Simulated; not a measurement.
ZnS in Fm-3m

```cif
data_S4Zn4
_chemical_formula_sum 'Zn4 S4'
_space_group_name_H-M_alt 'Fm-3m'
_space_group_IT_number 225
_space_group_name_Hall '-F 4 2 3'
_cell_length_a 5.07794
_cell_length_b 5.07794
_cell_length_c 5.07794
_cell_angle_alpha 90.000
_cell_angle_beta 90.000
_cell_angle_gamma 90.000
loop_
_atom_site_label
_atom_site_type_symbol
_atom_site_symmetry_multiplicity
_atom_site_Wyckoff_symbol
_atom_site_fract_x
_atom_site_fract_y
_atom_site_fract_z
_atom_site_occupancy
Zn1 Zn 4 a 0.00000 0.00000 0.00000 1
S1 S 4 b 0.50000 0.50000 0.50000 1
```

Q: What layers does a cut along (111) meet, and what is the surface unit cell?

A: Surface mesh 3.591 Å × 3.591 Å, angle 120.0°, area 11.17 Å². The stacking repeats (up to a lateral shift) every 2.932 Å. Layers (atoms within 0.1 Å grouped), per mesh:

```csv
layer,height (Å),atoms,gap to next (Å)
1,0.00,S,1.47
2,1.47,Zn,1.47
```

Cell and atoms are relaxed ones (HSE06, not spin-polarised, no dispersion term). These elements were put into this structure type; it need not be a real phase. Analysis: spglib and pymatgen, 0.01 Å.
